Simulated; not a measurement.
## rocksalt-structured PaBi

Method: PBE, scalar-relativistic; collinear spin; PAW, 420 eV, Γ-centred 10×10×10 mesh, 0.05 eV Gaussian smearing. The datasets are the program's generated set soft_2.

```cif
data_structure
_symmetry_space_group_name_H-M 'P 1'
_symmetry_Int_Tables_number 1
_cell_length_a 4.4636
_cell_length_b 4.4636
_cell_length_c 4.4636
_cell_angle_alpha 60.000
_cell_angle_beta 60.000
_cell_angle_gamma 60.000
_cell_volume 62.88
loop_
_atom_site_label
_atom_site_type_symbol
_atom_site_fract_x
_atom_site_fract_y
_atom_site_fract_z
_atom_site_occupancy
Pa1 Pa 0.50000 0.50000 0.50000 1
Bi1 Bi 0.00000 0.00000 0.00000 1
```

The cell was built from a prototype; rock salt is the usual structure of such lanthanide and actinide compounds.

Magnetic state: non-magnetic, site spin moments none.

Path: Γ–X–U | K–Γ–L–W–X, with Γ = (0.000, 0.000, 0.000), X = (0.500, 0.000, 0.500), U = (0.625, 0.250, 0.625), K = (0.375, 0.375, 0.750), L = (0.500, 0.500, 0.500), W = (0.500, 0.250, 0.750) in reciprocal vectors of the calculation's cell.

Is it a metal or an insulator, and if it has a gap, where are the band edges on this path?

A metal: bands cross the Fermi level.

Bands as a text map, energy in eV from the Fermi level (dashes), each leg drawn with the same width, + spin up, o spin down, # both:
```
  5.57 |              ### # #      ##      #            
  5.14 |     #      ##             #               #    
  4.71 |      ######  ##          #  #    ###       ####
  4.29 |             #       #    #   #  #   ##  ###    
  3.86 | #  ##      ######   #   #     ##    # ##   #   
  3.43 |   # ###############     #            ##########
  3.00 | ## # # ### ####  # ### #          ####  ###  # 
  2.57 |#  #   ###      # ##  ##     ######  ###########
  2.14 |### ###          # ## ###  ###########   ##     
  1.71 |   #  ####      # # ##   ## #              #####
  1.29 |### ##   #######   # #######                 #  
  0.86 | ###        #####  #### #####################   
  0.43 |################################################
  0.00 |##----------#################################---
 -0.43 |  #           ###   ##   ####            ##     
 -0.86 |   #      ####                             ##   
 -1.29 |### ######           ####                    ###
 -1.71 | # ###  #####       ##   ##                  ## 
 -2.14 |          ## #### ####     #             ####   
 -2.57 |  #   ##############      # ##   ###############
 -3.00 |             ###    #         ###      ###      
 -3.43 |   ###          #          #         ##         
 -3.86 |                   #        #       #           
 -4.29 |                 ##                #            
 -4.71 |                             ## ###             
 -5.14 |                               #                
 -5.57 |                                                
 -6.00 |                                                
        Γ      X      UK       Γ       L       W       X
```

No spin–orbit coupling, a notable omission for heavy elements.

Run time: the run behind this (2 atoms in its input, 2 SCF iterations) needed 21 s of wall time on 2 threads (processor not recorded). The program was a development build.
